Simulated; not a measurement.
Consider the following.

Starting cell, HgS (zinc blende):

```
HgS
1.0
    0.00000     2.96417     2.96417
    2.96417     0.00000     2.96417
    2.96417     2.96417     0.00000
S Hg
1 1
Direct
  0.75000   0.75000   0.75000
  0.00000   0.00000   0.00000
```

The atoms are displaced by Q × the pattern below (from a DFPT mode at Γ, largest move 1; Q in Å), at fixed cell. It is one choice among 3 degenerate patterns.

```csv
atom,x,y,z
S1,0.000,0.000,1.000
Hg2,0.000,0.000,-0.160
```

Level of theory: r2SCAN (plane waves to 500 eV, PAW, scalar-relativistic). k mesh 10×10×10 (Γ-centred), Fermi-Dirac smearing 0.05 eV. The energy includes the smearing's −TS. With partly filled bands, energies and forces of such displacements shift with the k mesh and the smearing. At this level the bands of HgS touch or barely overlap. HgS was relaxed with its symmetry unable to fall. Spin-orbit coupling is left out, though Hg is heavy. ΔE is measured from the undisplaced structure.

The scan covers Q from -0.100 to 0.100 Å in 13 points.

Task: Is the energy the same for equal positive and negative displacements?

Result: Even: the same for both signs.

Task: Which space group does the distorted structure have?

Result: Imm2 (No. 44), lowered from F-43m.

Task: What is the energy change at Q = 0.100 Å?

Result: 16.9 meV/cell.

Task: What harmonic wavenumber does the curvature at Q = 0 give?

Result: 158 cm⁻¹.

(For displaced atoms, the force is minus the slope of the energy, and its curvature is a force constant, which sets phonon frequencies.)
